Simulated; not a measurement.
# Convergence test, SnAu5

Method: DFT r2SCAN, scalar-relativistic, plane waves, PAW.

```
CELL_PARAMETERS angstrom
2.54600 1.46993 4.77767
-2.54600 1.46993 4.77767
0.00000 -2.93987 4.77767
ATOMIC_POSITIONS crystal
Sn 0.00000 0.00000 0.00000
Au 0.66930 0.66930 0.66930
Au 0.33070 0.33070 0.33070
Au 0.50000 0.17365 0.82635
Au 0.82635 0.50000 0.17365
Au 0.17365 0.82635 0.50000
```

```json
{"Γ-centred k-mesh": "12×12×12", "occupation rule": "Gaussian smearing, 0.1 eV", "spin treatment": "unpolarised", "valence charge of the PAW sets": "Sn 14, Au 19"}
```

The atoms are held and the plane-wave cutoff is swept. Energies are extrapolated to zero smearing and count from the reference run, 850 eV. The cell isn't necessarily relaxed at this level. Spin–orbit coupling is left out. Pressure is positive in compression and holds a correction for the finite cutoff (Pulay stress).

Times are rough; the reference took 4.6 min on 1 thread of Intel(R) Xeon(R) Platinum 8488C (Sapphire Rapids), on a shared host, peak memory 2.4 GiB.

**Question.** Tried: 150, 200, 250, 300, 350, 380, 460, 500, 520, 600, 700, 850 eV. From which plane-wave cutoff on does the energy per atom stay within 100, 10 and 1 meV of the reference?

**Answer.** 350 for 100 meV, 380 for 10 meV, 700 for 1 meV. The reference itself isn't shown to be converged. At 380 eV, where the energy is within 10 meV, force components already agree to within 0.001 eV/Å, where the largest force is 0.107 eV/Å.

```tsv
cutoff (eV)	ΔE (meV/atom)	P (GPa)	largest change of a force component (eV/Å)	plane waves at Γ	wall time (s)
150	50174	-56.43	0.116	453	39
200	9234	9.34	0.222	713	47
250	1157	5.72	0.080	967	57
300	108	3.96	0.010	1243	72
350	12.4	4.07	0.002	1605	95
380	7.91	4.06	0.001	1791	110
460	3.50	4.03	0.000	2393	120
500	2.16	4.03	0.000	2711	160
520	1.76	4.03	0.000	2909	130
600	1.10	4.02	0.000	3565	170
700	0.74	4.02	0.000	4485	210
850	0.00	4.02	0.000	6005	280
```